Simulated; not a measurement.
Input and command of a plane-wave DFT calculation:

```yaml
crystal:
  lattice:
    - [3.5651150646, -6.1749604267, 0.0]
    - [7.1302301292, 0.0, 0.0]
    - [1.7825575323, -3.0874802134, 6.2685829313]
  atoms:
    - { symbol: Sr, position: [0.75, 0.0, 0.5] }
    - { symbol: Sr, position: [0.25, 0.5, 0.5] }
    - { symbol: Sr, position: [0.75, 0.5, 0.5] }
    - { symbol: Zn, position: [0.2687409959, 0.3333333333, 0.1291846749] }
    - { symbol: Zn, position: [0.7687409959, 0.3333333333, 0.1291846749] }
    - { symbol: Zn, position: [0.2687409959, 0.8333333333, 0.1291846749] }
    - { symbol: Zn, position: [0.7687409959, 0.8333333333, 0.1291846749] }
    - { symbol: Zn, position: [0.7312590041, 0.1666666667, 0.8708153251] }
    - { symbol: Zn, position: [0.2312590041, 0.1666666667, 0.8708153251] }
    - { symbol: Zn, position: [0.7312590041, 0.6666666667, 0.8708153251] }
    - { symbol: Zn, position: [0.2312590041, 0.6666666667, 0.8708153251] }
    - { symbol: "N", position: [0.9459736901, 0.3333333333, 0.7747192865] }
    - { symbol: "N", position: [0.4459736901, 0.3333333333, 0.7747192865] }
    - { symbol: "N", position: [0.9459736901, 0.8333333333, 0.7747192865] }
    - { symbol: "N", position: [0.4459736901, 0.8333333333, 0.7747192865] }
    - { symbol: "N", position: [0.0540263099, 0.1666666667, 0.2252807135] }
    - { symbol: "N", position: [0.5540263099, 0.1666666667, 0.2252807135] }
    - { symbol: "N", position: [0.0540263099, 0.6666666667, 0.2252807135] }
    - { symbol: "N", position: [0.5540263099, 0.6666666667, 0.2252807135] }
basis:
  ecutwfc: 420
kpoints:
  mp_grid: { grid: [4, 4, 4] }
hamiltonian:
  xc: pbe
scf:
  occupations: { method: gaussian, width: 0.05 }
output:
  forces: true
  stress: true
  eigenvalues: true
  write_density: true
  write_potential: true
  elf: true
  volumetric_format: npy
relax:
  adjacent_minimum: "off"
  f_tol: 0.02
  max_steps: 50
```

```bash
dft run input.yaml --threads 4 --pin off --max-ram 9216MiB --backend cpu --events-out ev --progress --plain --runs-dir out
```

Processor: Arm Neoverse V2, 4 threads, on a host shared with other jobs.

Task: How long does it run, and how much memory does it take?

Result: About 85 s on 4 threads of Arm Neoverse V2, with other jobs on the host, peak memory 1.3 GiB. It solves 102 bands at 24 k points (the mesh reduced by the symmetry that the task leaves, which can be less than the crystal's) with about 5327 plane waves, in 39 SCF iterations over 6 ionic steps.
